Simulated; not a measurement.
Raman lines of transverse zone-centre modes from DFT-PBE with PAW potentials:

| ω (cm⁻¹) | relative intensity |
|---|---|
| 66 | 0.9 |
| 84 | 13 |
| 104 | 20 |
| 146 | 23 |
| 238 | 20 |
| 270 | 24 |
| 285 | 18 |
| 301 | 100 |
| 308 | 7.4 |
| 425 | 3.2 |
| 428 | 6.4 |
| 458 | 4.5 |
| 458 | 50 |

Problem. Which of these materials gives this?
A. SiC, wurtzite
B. SiC, 6H polytype
C. CdSiP2, chalcopyrite
D. SiC, P6_222 (Si on 3d, C on 3c)

Solution. C, CdSiP2, chalcopyrite

Space group I-42d (chalcopyrite). The cell was relaxed with PBE under the symmetry of its start.

Potentials: the later of the program's two PAW sets.
